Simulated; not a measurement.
CrB-type ThP

Computed with an electronic-structure code (plane waves, PAW, 420 eV cutoff): PBEsol, scalar-relativistic, no spin polarisation, Γ-centred 8×8×8 mesh, 0.05 eV Gaussian smearing. The datasets are the program's generated set soft_2.

```
CELL_PARAMETERS angstrom
1.89259 -5.52180 0.00000
1.89259 5.52180 0.00000
0.00000 0.00000 4.41644
ATOMIC_POSITIONS crystal
Th 0.87256 0.12744 0.25000
Th 0.12744 0.87256 0.75000
P 0.61031 0.38969 0.25000
P 0.38969 0.61031 0.75000
```

This is a trial structure; measured cells of the compound in the Crystallography Open Database are in space group Fm-3m (rock salt).

Path: Γ–Y–C0 | Σ0–Γ–Z–A0 | E0–T–Y | Γ–S–R–Z–T, with Γ = (0.000, 0.000, 0.000), Y = (-0.500, 0.500, 0.000), C0 = (-0.279, 0.721, 0.000), Σ0 = (0.279, 0.279, 0.000), Z = (0.000, 0.000, 0.500), A0 = (0.279, 0.279, 0.500), E0 = (-0.279, 0.721, 0.500), T = (-0.500, 0.500, 0.500), S = (0.000, 0.500, 0.000), R = (0.000, 0.500, 0.500) in reciprocal vectors of the calculation's cell.

Bands as a text map, energy in eV from the Fermi level (dashes), each leg drawn with the same width:
```
  2.57 |**************** ******* ***************************************
  2.25 |******* *****************************  *******    **************
  1.93 |********  **** *********** ******   ********* **************    
  1.61 |*****  *** ***** **** * ***************  ** ********  ***  *****
  1.29 |******** ****** * *   *         ***** **** * *  ** *****   *****
  0.96 |    *** **   *       * **          * ****   * ***      ****     
  0.64 |     ********* *      ** *       ***** **    ****       ********
  0.32 |    *  *     **     *                       *   **    *         
  0.00 |---****--*-----------**---------*---*****---**---*****----------
 -0.32 |  **          * *  **     *                *                    
 -0.64 |***     *      * **        *** *         ** *                   
 -0.96 | *            ***    *        *      *     *  ***               
 -1.29 |********     *   ****                 ***** **                  
 -1.61 |  **   *  ***   ** **     *****       *   **     * ***          
 -1.93 |**  ****        ******         *     *******      *             
 -2.25 |***    ***       ** *********** *   ***  **       *   *****     
 -2.57 |  ***** **     **  * **        ******  **  **    * ****    *****
 -2.89 |*               *****  ***       ***     *** *    **   ***** ***
 -3.21 | ******** *****      *    *             *     ***  *            
 -3.54 |        *    * *    *    * ***         *   ***    * ***         
 -3.86 |   *     ****  **                                ***   *        
 -4.18 |    ******           ** *     *       ***    ******             
 -4.50 |         ******       **       *     *      * ****      ****    
 -4.82 |           *** *                    **       ****           *   
 -5.14 |          ***                   *             **             *  
 -5.46 |             **                  ****                         **
 -5.79 |                                                                
 -6.11 |                                                                
        Γ    Y     CΣ     Γ    Z    AE    T     YΓ     S    R    Z     T
```

(1) By these bands, is it a metal or an insulator, and if it has a gap, where are the band edges on this path?

Answer:

(1) A metal: bands cross the Fermi level.

A formal count (Th⁴⁺, P³⁻) leaves 1 electron a formula unit beyond the anions' closed shells. It goes into the bands above the anion p states, which fits the metal found.

These numbers lack spin–orbit coupling.

Time and hardware: a run of the PBEsol single point behind this (4 atoms in its input) needed 16 s of wall time on 4 threads of Arm Neoverse V2. Command: `dft run input.yaml --threads 4 --pin off --max-ram 4096MiB --backend cpu --events-out ev --progress --plain --runs-dir out`. The host was shared, so the time is rough. The program was a development build.
